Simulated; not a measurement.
**Straining ScIn**

The calculation used DFT PBEsol, scalar-relativistic, plane waves, PAW. Run with 420 eV cutoff, 14×14×10 k-mesh, Gaussian smearing of 0.10 eV, collinear spin.

Starting point, cell and atoms relaxed:

```yaml
crystal:
  lattice:
    - [3.17201, 0.00000, 0.00000]
    - [0.00000, 3.17201, 0.00000]
    - [0.00000, 0.00000, 4.28612]
  atoms:
    - { symbol: Sc, position: [0.00000, 0.00000, 0.00000] }
    - { symbol: In, position: [0.50000, 0.50000, 0.50000] }
```

Deformation: all cell vectors scaled alike, the atoms relaxed, all within the symmetry that the strain leaves. Energies are extrapolated to zero smearing.

```
strain (%)  ΔE (meV/atom) a (Å) b (Å) c (Å) moment (μB/cell)
      -3.0           44.7  3.077  3.077  4.158              0.37
      -2.0           19.2  3.109  3.109  4.200              0.37
      -1.0            4.6  3.140  3.140  4.243              0.36
      +0.0            0.0  3.172  3.172  4.286              0.36
      +1.0            4.4  3.204  3.204  4.329              0.36
      +2.0           17.0  3.235  3.235  4.372              0.35
      +3.0           36.7  3.267  3.267  4.415              0.35
```

Q: What stiffness (1/V) d²E/dε² at zero strain does a cubic fit over all points give?

A: A cubic fit gives (1/V) d²E/dε² = 672 GPa at zero strain (nine times the bulk modulus at fixed shape).

Timing: 7 of the runs behind this (PBEsol single point; inputs of 2 atoms) took 26 to 59 s of wall time each (median 49 s), on one thread (processor not recorded). The program was a development build.
